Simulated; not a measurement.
Ga$_{3}$Mo (Cu3Au type), relaxed and computed with several functionals (plane waves, PAW).

```json
[
 {"functional": "PBEsol", "a (Å)": "(withheld)", "ΔH_f (eV/atom)": "(withheld)", "B₀ by P(V) fit (GPa)": "(withheld)"},
 {"functional": "r²SCAN", "a (Å)": "3.923", "ΔH_f (eV/atom)": "0.18", "B₀ by P(V) fit (GPa)": "135"},
 {"functional": "PBE", "a (Å)": "3.967", "ΔH_f (eV/atom)": "0.17", "B₀ by P(V) fit (GPa)": "118"}
]
```

Task: What belongs in the gaps?

Result: 
- PBEsol, a (Å): 3.910
- PBEsol, ΔH_f (eV/atom): 0.12
- PBEsol, B₀ by P(V) fit (GPa): 136

Constructed cells (a structure type filled with these elements, in neither database checked): Ga3Mo, Cu3Au type. Unstable at this level: Ga3Mo, Cu3Au type with PBEsol. All cells were relaxed under the symmetry of their starts (and spin orders); stability against distortions was not tested throughout. Named crystals with no word on spin ran without spin polarisation. Spin–orbit coupling is left out wherever it is not named.

Potentials: the earlier of the program's two PAW sets. The files were generated under PBE; for other functionals the program regenerates the frozen cores, and for LDA and PBEsol the local potential too.

The program is a plane-wave DFT code.

Formation energies count from the lowest solids of the elements computed at the same level, not from gases.
